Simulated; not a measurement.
# AlN, first-principles data

AlN:
```yaml
crystal:
  lattice:
    - [0.00000, 2.00511, 2.00511]
    - [2.00511, 0.00000, 2.00511]
    - [2.00511, 2.00511, 0.00000]
  atoms:
    - { symbol: Al, position: [0.50000, 0.50000, 0.50000] }
    - { symbol: N, position: [0.00000, 0.00000, 0.00000] }
```

Space group Fm-3m (No. 225), rock salt; conventional cell a = 4.0102 Å, b = 4.0102 Å, c = 4.0102 Å, α = 90.00°, β = 90.00°, γ = 90.00°.

Method: DFT-LDA with PAW potentials. The cell and atoms are relaxed at this level. Other levels are named where they apply.

**Cell and energy**

```json
{
  "volume_per_atom": "8.06 Å³",
  "density": "4.22 g/cm³",
  "Formation energy from the elements (no fitted shifts)": "-1.57 eV/atom"
}
```

**Electronic structure**

```json
{
  "band_gap": "4.71 eV (indirect)",
  "valence_band_maximum": "at Γ",
  "conduction_band_minimum": "at X (3 equivalent valleys)",
  "smallest_direct_gap_on_the_standard_path": "6.11 eV",
  "electron_effective_mass": "0.34, 0.34, 0.59 mₑ (principal values)",
  "Hole effective mass, band 1 of 3 at the edge": "0.90 along [100], 5.7 along [110], 2.1 along [111] (mₑ)",
  "Hole effective mass, band 2 of 3 at the edge": "0.90 along [100], 0.90 along [110], 2.1 along [111] (mₑ)",
  "Hole effective mass, band 3 of 3 at the edge": "0.35 along [100], 0.27 along [110], 0.25 along [111] (mₑ)"
}
```

**Mechanics**

```json
{
 "Bulk modulus (Birch–Murnaghan fit)": "276 GPa",
 "Pressure derivative B′": "3.9",
 "Elastic constants (relaxed ions, GPa)": "C11 = 481, C12 = 175, C44 = 326",
 "mechanical_stability": "stable (all eigenvalues of C positive)",
 "hill_bulk_and_shear_moduli": "277 and 241 GPa",
 "Young's modulus": "560 GPa",
 "Poisson's ratio": "0.16",
 "debye_temperature_from_the_elastic_constants": "1230 K"
}
```

**Dielectric response**

```json
{
  "Electronic dielectric constant ε∞ (DFPT)": "5.04",
  "Static dielectric constant ε0 (ions relaxed, cell fixed)": "17.7",
  "Born charges (a third of the trace)": "Al +2.95, N -2.95 e"
}
```

**Phonons**

```json
{
 "Highest zone-centre frequency (without LO–TO term)": "478 cm⁻¹",
 "zone_centre_stability": "no imaginary mode at Γ",
 "dynamical_stability_on_the_path": "stable (no imaginary branch)",
 "zero_point_energy": "92.9 meV/atom",
 "Vibrational entropy at 300 K": "10.1 J/(K·mol of atoms)"
}
```

This is a known high-pressure phase of the composition, computed here at zero pressure and temperature. The LDA relaxation kept the symmetry of its start. The volume moved by -39 % from the start of the relaxation. The references are the lowest solids computed at this level, not always the standard phases (solids in place of the gases).

Potentials: the earlier of the program's two PAW sets. The files were generated under PBE; for other functionals the program regenerates the frozen cores, and for LDA and PBEsol the local potential too.
